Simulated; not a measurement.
Input and command of a plane-wave DFT calculation:

```yaml
crystal:
  lattice:
    - [5.9625177577, 0.0, 0.0]
    - [-2.9812588789, 5.1636918487, 0.0]
    - [0.0, 0.0, 17.4341876814]
  atoms:
    - { symbol: W, position: [0.6666666667, 0.8333333333, 0.4301892429] }
    - { symbol: W, position: [0.1666666667, 0.8333333333, 0.4301892429] }
    - { symbol: W, position: [0.1666666667, 0.3333333333, 0.4301892429] }
    - { symbol: "N", position: [0.0, 0.0, 0.5] }
    - { symbol: "N", position: [0.5, 0.5, 0.5] }
    - { symbol: "N", position: [0.5, 0.0, 0.5] }
    - { symbol: "N", position: [0.0, 0.5, 0.5] }
    - { symbol: W, position: [0.3333333333, 0.1666666667, 0.5698107571] }
    - { symbol: W, position: [0.8333333333, 0.1666666667, 0.5698107571] }
    - { symbol: W, position: [0.8333333333, 0.6666666667, 0.5698107571] }
basis:
  ecutwfc: 420
kpoints:
  mp_grid: { grid: [6, 6, 1] }
hamiltonian:
  xc: pbe
scf:
  occupations: { method: gaussian, width: 0.1 }
  max_iter: 100
output:
  forces: true
  stress: true
  eigenvalues: true
  write_density: true
  write_potential: true
  elf: true
  volumetric_format: npy
efield:
  axis: 3
  dipole_correction: true
  ramp_width: 0.04
```

```bash
dft run input.yaml --threads 4 --pin off --max-ram 10240MiB --backend cpu --events-out ev --progress --plain --runs-dir out
```

Processor: Intel(R) Xeon(R) 6975P-C (Granite Rapids), 4 threads, on a host shared with other jobs.

Task: Estimate time, memory and problem size.

Result: About 4.2 s on 4 threads of Intel(R) Xeon(R) 6975P-C (Granite Rapids) (shared host), peak memory 1.1 GiB. It solves 63 bands at 7 k points (the mesh reduced by symmetry) with about 10475 plane waves, in 7 SCF iterations.
